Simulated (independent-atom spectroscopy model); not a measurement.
Sc₅Si₃: electron backscattering and penetration

Material: Sc₅Si₃, density 3.253 g/cm³ (from a DFT-relaxed cell). Simulated by single-scattering Monte Carlo in a thick homogeneous target (6000 tracks per energy, so values carry statistical noise): Dirac partial-wave elastic cross sections of free atoms and continuous slowing down by the Joy-Luo formula, without straggling or secondary electrons. Tracks are followed down to 3 % of the beam energy or 100 eV, whichever is larger.

Input settings:

```yaml
task: "sem"
elements: ["Sc", "Si"]
counts: [5, 3]
density: 3.253   # g/cm^3
beam_energy: [3, 20, 30]   # keV
tilt: 60   # deg
```

Beam tilt 60° from the normal.

```
beam (keV)  backscatter coefficient  mean exit energy / beam energy  depth holding 99 % of tracks (nm)  median deposition depth (nm)  radius holding 90 % of exits (nm)
         3                     0.43                            0.72                                110                            27                                 70
        20                     0.43                            0.75                               2400                           690                               1600
        30                     0.44                            0.75                               4900                          1400                               3300
```

Run: 1.8 s of CPU time on 1 thread of Intel(R) Xeon(R) Processor @ 2.60GHz (shared host), peak memory 0.87 GiB.
